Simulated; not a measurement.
Input:

WS2:
```cif
data_S6W3
_chemical_formula_sum 'W3 S6'
_space_group_name_H-M_alt 'R3m :H'
_space_group_IT_number 160
_space_group_name_Hall 'R 3 -2"'
_cell_length_a 3.18781
_cell_length_b 3.18781
_cell_length_c 22.42714
_cell_angle_alpha 90.000
_cell_angle_beta 90.000
_cell_angle_gamma 120.000
loop_
_atom_site_label
_atom_site_type_symbol
_atom_site_symmetry_multiplicity
_atom_site_Wyckoff_symbol
_atom_site_fract_x
_atom_site_fract_y
_atom_site_fract_z
_atom_site_occupancy
W1 W 3 a 0.00000 0.00000 0.00068 1
S1 S 3 a 0.00000 0.00000 0.40406 1
S2 S 3 a 0.00000 0.00000 0.26396 1
```
(The calculation used a cell of 3 atoms; values per cell refer to that cell.)

This is the PBE-relaxed structure.

Question: All from PBE (plane waves, PAW), unless another level is named. Estimate the band gap.

Answer: 1.64 eV (indirect).

Question: Next, the valence-band maximum?

Answer: at T.

Question: And the weight of the conduction-edge state by species (Voronoi cells)?

Answer: W 83 %, S 17 %.

The first step of the workflow began from a Materials Project structure, measured or hypothetical; the Crystallography Open Database files this formula in space group No. 160, but the cells were not matched. It is not the phase usual at ambient conditions (space group No. 194). The cell was relaxed with PBE under the symmetry of its start; its stability against distortions is not shown here. The run is not spin-polarised. A crystal of weakly bound layers computed without a dispersion correction: the cell and the soft elastic constants depend strongly on that. Scalar-relativistic: spin–orbit coupling is off unless named, which matters more the heavier the elements.

Potentials: the later of the program's two PAW sets.
